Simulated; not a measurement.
A starting guess for VN:

```
CELL_PARAMETERS angstrom
      0.00000     2.06640     2.06640
      2.06640     0.00000     2.06640
      2.06640     2.06640     0.00000
ATOMIC_POSITIONS crystal
  V  0.50000 0.50000 0.50000
  N  0.00000 0.00000 0.00000
```

Spin-polarised; directions of the starting spins, atom by atom: ↑ 0.

Task: What pressure does the unnamed program at the PBE level (PAW) find here?

Result: -3.7 GPa.

Task: Cell and atoms are relaxed under the start's symmetry. What changes?

Result: The volume shrinks by 1.2 % and the energy changes by -1 meV/atom; space group Fm-3m. Structure at the end of this first relaxation, on a coarse k-mesh:
```
CELL_PARAMETERS angstrom
      0.00000     2.05808     2.05808
      2.05808     0.00000     2.05808
      2.05808     2.05808     0.00000
ATOMIC_POSITIONS crystal
  V  0.50000 0.50000 0.50000
  N  0.00000 0.00000 0.00000
```

The PBE relaxation kept the symmetry of its start. The workflow began spin-polarised and lost its moments.

Potentials: the earlier of the program's two PAW sets.
